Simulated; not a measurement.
The relaxed structure here is a generated cell of HfN: the first start was made by placing the elements on the sites of a structure type, and the end was not matched to a known phase here, so it may be hypothetical. Known forms of HfN include space group No. 225.

One stationary structure of HfN. Calculation: r2SCAN (plane waves to 500 eV, PAW, scalar-relativistic).

```
CELL_PARAMETERS angstrom
     -1.53177     1.53177     6.17314
      1.53177    -1.53177     6.17314
      1.53177     1.53177    -6.17314
ATOMIC_POSITIONS crystal
  Hf 0.75000 0.25000 0.50000
  Hf 0.00000 0.00000 0.00000
  N  0.50000 0.50000 0.00000
  N  0.25000 0.75000 0.50000
```

**Question.** Determine the symmetry and give the standard cell with its independent sites.

**Answer.** Space group I4₁/amd, origin choice 1 (No. 141); a = 3.064 Å, b = 3.064 Å, c = 12.346 Å, α = 90.00°, β = 90.00°, γ = 90.00°

```tsv
atom	site	symmetry	x	y	z
Hf	4a	-4m2	0.0000	0.0000	0.0000
N	4b	-4m2	0.0000	0.0000	0.5000
```

This is the AFLOW prototype AB_tI8_141_a_b ("40", as in NbP).

**Question.** Give the shortest distances between elements (the closest pairs, up to four, under 3.6 Å).

**Answer.** Hf–N 2.17 Å; Hf–Hf 3.06 Å; N–N 3.06 Å.

```yaml
volume_per_atom: 14.48 Å³
band_gap: zero (metallic)
Density of states at the Fermi level: about 0.33 states/eV/atom (0.05 eV Fermi–Dirac broadening, 21×21×21 k-mesh)
```

No spin polarisation in the result.

The run could not lose the symmetry of its start, so the end can be a saddle point.

All atoms sit on sites fixed by symmetry, so only the cell could relax.
